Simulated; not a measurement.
According to the unnamed program at the LDA level (PAW), Nb2CS2 in the trigonal phase (P-3m1; Nb on 2d, S on 2d, C on 1a) relaxes to a = 3.224 Å, c = 8.447 Å. S has 3 nearest neighbours from 2.47 Å (trigonal pyramidal); C has 6 nearest neighbours from 2.20 Å (octahedral). Against the elements it lies at -1.00 eV/atom, with no fitted shifts.

Electronic character: metallic (no gap). Gap from LDA with spin–orbit coupling: none (metallic).

The relaxed-ion elastic constants in GPa are C11 = 292, C12 = 58.5, C13 = 20.9, C14 = -1.8, C33 = 78.8, C44 = 20.6. The elastic constants imply a Debye temperature near 405 K. Bader charges are Nb +1.61, S -0.75, C -1.73 e.

The workflow started from an entry of the Crystallography Open Database (COD), which files this formula under 2 space groups. Its standing as an ambient phase is unchecked. The LDA relaxation kept the symmetry of its start; its stability against distortions is not shown here. No spin polarisation was allowed. A crystal of weakly bound layers computed without a dispersion correction: the cell and the soft elastic constants depend strongly on that. As this level gives no gap, shear constants depend on the k-mesh and smearing (Fermi–Dirac, 0.1 eV here). The references are the lowest solids computed at this level, not always the standard phases. Scalar-relativistic: spin–orbit coupling is off unless named, which matters more the heavier the elements.

Potentials: the later of the program's two PAW sets.
